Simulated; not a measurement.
input.yaml:

```yaml
crystal:
  lattice:
    - [2.039239276, 1.1773553451, 8.26947441]
    - [-2.039239276, 1.1773553451, 8.26947441]
    - [0.0, -2.3547106896, 8.2694744101]
  atoms:
    - { symbol: Cs, position: [0.5, 0.5, 0.5] }
    - { symbol: Pa, position: [0.0, 0.0, 0.0], spin: 1.23 }
    - { symbol: S, position: [0.271115903, 0.271115903, 0.271115903] }
    - { symbol: S, position: [0.728884097, 0.728884097, 0.728884097] }
basis:
  ecutwfc: 420
  ecutrho_ratio: 4
kpoints:
  mp_grid: { grid: [10, 10, 10] }
hamiltonian:
  xc: pbe
scf:
  occupations: { method: gaussian, width: 0.05 }
output:
  forces: true
  stress: true
  eigenvalues: true
  populations: true
magnetization:
  spin_polarized: true
relax:
  f_tol: 0.01
  max_steps: 40
  cell: { stress_tol: 0.1, fix: [volume] }
```

This is a trial structure made by placing the elements on a prototype's sites, so it needn't be the stable form.

**Question.** What will the run give?

**Answer.** Energy lowered by 0.4 meV/atom, pressure -0.8 GPa, gap on the mesh zero (metallic), site spin moments Pa 1.15 μB (PBE, scalar-relativistic).

The output:

```
band count auto-derived: 27 (N_el = 34.0; filled up to band 17; 22 by the electrons, moments and atoms)
Pseudopotentials: kind: paw
Pseudopotential: Cs, paw, valence charge 9, recommended cutoff 420 eV (normal), Cs.paw
Pseudopotential: Pa, paw, valence charge 13, recommended cutoff 420 eV (normal), Pa.paw
Pseudopotential: S, paw, valence charge 6, recommended cutoff 420 eV (normal), S.paw
Crystal: 4 atoms, lattice volume = 119.126 Å³
Basis set: ecut = 420 eV, 2307 PW (Γ), FFT grids on a1−a3, a2−a3, a3, exchange–correlation on 60×60×120 points (8 copies of the dense FFT grid, shifted against one another)
Bands: 27, of which v1, the nominal top of the filled ones, is band 17 counted from 1 (16 counted from 0)
Symmetry: 12 space group operations
Space group: R-3m (ITA 166), of the structure as read, at distance tolerance 4.9e-5 Å
Magnetic group: BNS 166.97 (UNI 1327), of the structure as read, at distance tolerance 4.9e-5 Å
k-points: 116 of 1000
Initial density: superposition of atomic densities (chi_scale 0.1, normalization cell, long waves kept (reshape's long-wave potential 0.26 eV rms))
Starting moments: Σ|m| = 1.23 μB on 1 of 4 sites
Initial wavefunctions: pseudopotential atomic-orbital guess
Functional: x = pbe(κ = 0.804, μ = 0.21951), c = pbe(β = 0.06672)
```

```
SCF iter   1: F=—  HF=-21130.036863 eV  |F-HF|=—  |Δ(HF+E_count)|=         —  Δρ=3.03e-2 (↑3.03e-2 ↓1.66e-2)  dr2=1.34e1  dr2_m=3.10e-1  M=0.588 μB ∫|m|=0.684 μB
Mixer restart at iter 1: flushing history
SCF iter   2: F=—  HF=-21129.316738 eV  |F-HF|=—  |Δ(HF+E_count)|=   7.20e-1  Δρ=2.06e-2 (↑2.06e-2 ↓1.27e-2)  dr2=7.69e0  dr2_m=1.32e-1  M=0.678 μB ∫|m|=0.756 μB
SCF iter   3: F=—  HF=-21128.296745 eV  |F-HF|=—  |Δ(HF+E_count)|=    1.02e0  Δρ=7.53e-3 (↑7.53e-3 ↓3.82e-3)  dr2=1.65e-1  dr2_m=2.54e-2  M=1.060 μB ∫|m|=1.108 μB
SCF iter   4: F=—  HF=-21128.408989 eV  |F-HF|=—  |Δ(HF+E_count)|=   1.12e-1  Δρ=4.98e-3 (↑4.98e-3 ↓2.40e-3)  dr2=3.64e-2  dr2_m=1.15e-2  M=1.452 μB ∫|m|=1.512 μB
SCF iter   5: F=—  HF=-21128.472539 eV  |F-HF|=—  |Δ(HF+E_count)|=   6.36e-2  Δρ=1.29e-3 (↑7.71e-4 ↓1.29e-3)  dr2=7.97e-3  dr2_m=6.07e-4  M=1.758 μB ∫|m|=1.853 μB
SCF iter   6: F=—  HF=-21128.473549 eV  |F-HF|=—  |Δ(HF+E_count)|=   1.01e-3  Δρ=8.35e-4 (↑8.35e-4 ↓4.13e-4)  dr2=2.05e-3  dr2_m=3.22e-4  M=1.773 μB ∫|m|=1.877 μB
SCF iter   7: F=—  HF=-21128.474890 eV  |F-HF|=—  |Δ(HF+E_count)|=   1.34e-3  Δρ=1.52e-4 (↑1.22e-4 ↓1.52e-4)  dr2=3.73e-4  dr2_m=6.52e-6  M=1.815 μB ∫|m|=1.931 μB
SCF iter   8: F=—  HF=-21128.474818 eV  |F-HF|=—  |Δ(HF+E_count)|=   7.17e-5  Δρ=1.30e-4 (↑1.30e-4 ↓6.72e-5)  dr2=1.88e-5  dr2_m=8.71e-6  M=1.808 μB ∫|m|=1.925 μB
SCF iter   9: F=—  HF=-21128.474848 eV  |F-HF|=—  |Δ(HF+E_count)|=   2.98e-5  Δρ=4.44e-5 (↑4.44e-5 ↓4.01e-5)  dr2=6.48e-6  dr2_m=1.67e-6  M=1.814 μB ∫|m|=1.932 μB
...
SCF 1 converged in 14 iterations: F = -21128.474850 eV  dr2 = 8.56e-10
SCF 2 converged in 7 iterations: F = -21128.475360 eV  dr2 = 7.12e-8
SCF 3 converged in 7 iterations: F = -21128.476513 eV  dr2 = 6.04e-9
...
SCF iter   6: F=—  HF=-21128.476515 eV  |F-HF|=—  |Δ(HF+E_count)|=  1.82e-11  Δρ=6.41e-8 (↑6.41e-8 ↓4.06e-8)  dr2=8.39e-12  dr2_m=1.81e-12  M=1.807 μB ∫|m|=1.921 μB
SCF iter   7: F=—  HF=-21128.476515 eV  |F-HF|=—  |Δ(HF+E_count)|=  2.91e-11  Δρ=7.10e-8 (↑7.10e-8 ↓1.58e-8)  dr2=1.08e-11  dr2_m=1.30e-12  M=1.807 μB ∫|m|=1.921 μB
SCF iter   8: F=-21128.476515 eV  HF=-21128.476515 eV  |F-HF|=1.09e-11  |Δ(HF+E_count)|=  3.64e-12  Δρ=8.58e-8 (↑8.58e-8 ↓2.51e-8)  dr2=2.49e-11  dr2_m=1.28e-12  M=1.807 μB ∫|m|=1.921 μB
SCF 4 converged in 8 iterations: F = -21128.476515 eV  dr2 = 2.49e-11
```

```
SCF converged after 8 iterations
Magnetization: 1.8068 μB (17.9034 up, 16.0966 down)
Absolute magnetization: 1.9217 μB (∫|ρ↑−ρ↓|, with the PAW one-centre terms)
Per-site moments (μB) at R_I (Å): [(0.01717, 1.44830), (1.15073, 1.15805), (-0.00386, 1.15805), (-0.00386, 1.15805)]
Free energy (F): -21128.476515 eV
E sigma→0 (E₀):  -21128.472657 eV
Entropy (-TS):   -0.007717 eV (-1.929 meV/atom)
Fermi energy:    9.770381 eV
--- Per-component energies (eV) ---
  E_band       = -73.903652
  E_kinetic    = 604.183032
  E_local      = -1240.822553  (includes V_loc(G=0)·N_el)
  E_nonlocal   = 284.504767
  E_hartree    = 447.414509
  E_xc         = -602.685585
  E_vxc        = -478.441510  (∫ρ·V_xc dr)
  E_paw        = -18732.697708  (= ΣΔE_a)
  E_vpaw       = -138.156571  (= ΣTr[D̂ρ^β])
  E_aug_tail   = 0.000005  (compensation charges beyond the density's cutoff)
  E_ewald      = -1888.365266
  E_smearing   = -0.007717  (= −TS)
--- Forces (eV/Å), atoms counted from 1 ---
  atom   1  Cs     0.00000000     0.00000000     0.00000000
  atom   2  Pa     0.00000000     0.00000000     0.00000000
  atom   3  S      0.00000000     0.00000000    -0.00012906
  atom   4  S      0.00000000     0.00000000     0.00012906
--- Stress (GPa, compression-positive) ---
       -0.754982       0.000000       0.000000
        0.000000      -0.754982       0.000000
        0.000000       0.000000      -0.748565
  P = ⅓ Tr σ = -0.7528 GPa (-7.528 kbar)
--- Relaxed structure (3 steps of the walk, 3 accepted, 1 SCFs on fresh bases) ---
  F+E_penalty+E_count = -21128.47651544 eV   max|allowed force component| = 1.291e-4 eV/Å   (the final SCF, on the basis selected at the relaxed cell)
  cell:  # Å, volume = 119.1255 Å³
    - [2.04062, 1.17815, 8.25826]
    - [-2.04062, 1.17815, 8.25826]
    - [0.00000, -2.35631, 8.25826]
  atoms:
    - { symbol: Cs, position: [0.50000, 0.50000, 0.50000] }
    - { symbol: Pa, position: [0.00000, 0.00000, 0.00000] }
    - { symbol: S, position: [0.27173, 0.27173, 0.27173] }
    - { symbol: S, position: [0.72827, 0.72827, 0.72827] }
--- Löwdin populations: 4 sites ---
  site symbol       q [e]    m [muB]
     0     Cs      8.2085     0.0173
     1     Pa     12.9659     1.8058
     2      S      6.3018    -0.0432
     3      S      6.3018    -0.0432
```

Absolute energies hang on the potentials; compare differences alone.

These numbers lack spin–orbit coupling. Site moments are of spin, integrated over atomic spheres. Only parallel moments were tried, so the real magnetic order may be another.

Of two timed runs behind this (inputs of 4 atoms), the shorter took 3.7 min of wall time and the longer 4.3 min, on 2 threads (processor not recorded). Among them: PBE fixed-volume relaxation, 4.3 min. The program was a development build.
